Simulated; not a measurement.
Given:

ZnGa2S4:
```xyz
7
Lattice="-2.6293 2.6293 5.1669 2.6293 -2.6293 5.1669 2.6293 2.6293 -5.1669" Properties=species:S:1:pos:R:3 pbc="T T T"
Zn     2.6293     0.0000     2.5834
Ga     0.0000     0.0000     0.0000
Ga     0.0000     2.6293     2.5834
S      1.3487     1.3834     1.2202
S     -1.2458     1.2806     3.9467
S      1.2806     1.2458     6.3871
S      3.8751     1.3487    -1.2202
```

This is the PBEsol-relaxed structure. Cartesian axes are those of the cell as given.

Question: All from PBEsol (plane waves, PAW), unless another level is named. Give the Young's modulus.

Answer: 75.3 GPa.

Question: Give the piezoelectric stress constants (proper, relaxed ions, C/m²).

Answer: e14 = e25 = 0.12, e15 = 0.03, e24 = -0.03, e36 = 0.17.

Space group I-4. The first step of the workflow began from a Materials Project structure, measured or hypothetical; the Crystallography Open Database copy checked does not list it. Its standing as an ambient phase is unchecked. The PBEsol relaxation kept the symmetry of its start; its stability against distortions is not shown here. Signs of piezoelectric constants follow the polarity of the cell as given.

Potentials: the later of the program's two PAW sets.
